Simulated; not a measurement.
NaI:
```
CELL_PARAMETERS angstrom
      0.00000     3.12987     3.12987
      3.12987     0.00000     3.12987
      3.12987     3.12987     0.00000
ATOMIC_POSITIONS crystal
  Na 0.00000 0.00000 0.00000
  I  0.50000 0.50000 0.50000
```

Tensor components refer to the Cartesian frame of this cell.

### Question
Give the high-frequency dielectric tensor and the Born effective charge tensors of the independent atoms from DFPT, the unnamed program at the LDA level (PAW).

### Answer

ε∞:
```
3.63  0.00  0.00
0.00  3.63  0.00
0.00  0.00  3.63
```
Z* of atom 1 (Na), rows: field, columns: displacement, in e:
```
1.16  0.00  0.00
0.00  1.16  0.00
0.00  0.00  1.16
```
Z* of atom 2 (I), rows: field, columns: displacement, in e:
```
-1.16   0.00   0.00
 0.00  -1.16   0.00
 0.00   0.00  -1.16
```

Space group Fm-3m (rock salt). The cell was relaxed with LDA under the symmetry of its start; phonons on a q-mesh show no instability. Scalar-relativistic: spin–orbit coupling is off unless named, which matters more the heavier the elements.

Potentials: the later of the program's two PAW sets.
